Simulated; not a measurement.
Here is the system:

Starting cell, PbI2 (CdI2 type):

```xyz
6
Lattice="9.1186 0.0000 0.0000 -2.2796 3.9485 0.0000 0.0000 0.0000 6.9727" Properties=species:S:1:pos:R:3 pbc="T T T"
Pb     0.0000     0.0000     0.0000
Pb     4.5593     0.0000     0.0000
I      0.0000     2.6323     1.8890
I      4.5593     2.6323     1.8890
I      2.2796     1.3162     5.0836
I      6.8389     1.3162     5.0836
```

In this cell atom 6 (I, nearest neighbour Pb at 3.240 Å; its periodic images, 4.6 Å or more away, move with it) is moved by s along Cartesian [111], unit vector (0.577, 0.577, 0.577); all other atoms and the cell stay fixed.

Level of theory: PBE-D3(BJ) (plane waves to 420 eV, PAW, scalar-relativistic). k mesh 7×7×4 (Γ-centred), Fermi-Dirac smearing 0.05 eV. E stands for the smeared free energy. PbI2 was relaxed with its symmetry unable to fall. Spin-orbit coupling is left out, though I and Pb are heavy. The PAW data are the program's earlier set. ΔE is measured from the undisplaced structure.

The scan covers s from -0.320 to 0.320 Å in 11 points.

Task: Is the energy the same for displacements of ±0.320 Å, and if not, which side lies higher?

Result: Not even: the positive side lies higher at ±0.320 Å. With its periodic images moving along, the atom's site symmetry in this cell is m.

Task: What force acts on the atom along the line at s = -0.320 Å?

Result: 0.641 eV/Å.

Task: What is the energy change at s = 0.320 Å?

Result: 152.0 meV/cell.

Task: What is the force constant k = d²E/ds² of this move at s = 0?

Result: 2.52 eV/Å².

(For displaced atoms, the force is minus the slope of the energy, and its curvature is a force constant, which sets phonon frequencies.)
